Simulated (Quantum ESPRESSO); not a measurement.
```xyz
5
Lattice="5.6801 0.0000 0.0000 0.0000 5.6801 0.0000 0.0000 0.0000 5.7658" Properties=species:S:1:pos:R:3 pbc="T T T"
Cs     0.0000     0.0000     0.0000
Ca     2.8401     2.8401     2.8829
Br     2.8401     0.0000     2.8829
Br     0.0000     2.8401     2.8829
Br     2.8401     2.8401     0.0000
```
The cell was made here from a computed Materials Project entry: strained by +1 % along the cube axis and by -0.5 % across it, atoms relaxed (PBE without dispersion, pw.x of a modified build of Quantum ESPRESSO, symmetry kept). The parent is CsCaBr3 in Pm-3m; whether this form has been observed was not checked. Stability against distortions was not tested.

A lattice sum over point charges, one formal value an element (Cs +1, Ca +2, Br -1), with no Sternheimer factor, costs far less than a self-consistent run. Taken along the main axis of each site's self-consistent tensor, it gives:

| site | V along that axis, point charges (a.u.) |
|---|---|
| Ca (atom 2) | 0.001 |
| Br1 (atoms 3, 4) | 0.035 |
| Br2 (atom 5) | 0.032 |

Q: How do the values of PBE PAW (JTH datasets; density from pw.x of Quantum ESPRESSO, gradients reconstructed from it by a script) compare?

A: 
```tsv
site	Vzz, PAW (a.u.)	PAW over point charges
Ca	0.047	–
Br1	0.923	26
Br2	0.977	30
```
  Cores are frozen. Against all-electron runs on small test molecules, this scheme's |Vzz| missed by −5 % on Br. Ca had no test against all-electron runs.
